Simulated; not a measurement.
According to the unnamed program at the PBEsol level (PAW), AlRh3N in the anti-perovskite structure (Pm-3m) relaxes to a = 3.990 Å. Al has 12 nearest neighbours from 2.82 Å (cuboctahedral); N has 6 nearest neighbours from 1.99 Å (octahedral). Against the elements it lies at -0.18 eV/atom, with no fitted shifts.

Electronic character: metallic (no gap). The magnetic state found is non-magnetic (starting moments vanished).

The bulk modulus is 246 GPa.

The start of the workflow was typed in or built on a structure type; neither database checked (COD, Materials Project) lists it. Whether it is the stable phase at ambient conditions was not checked. The PBEsol relaxation kept the symmetry of its start; whether a distortion lowers the energy is not shown. The workflow began spin-polarised and lost its moments. The volume moved by 16 % from the start of the relaxation. The references are the lowest solids computed at this level, not always the standard phases (solids in place of the gases). Spin–orbit coupling is left out wherever it is not named.

Potentials: the later of the program's two PAW sets.
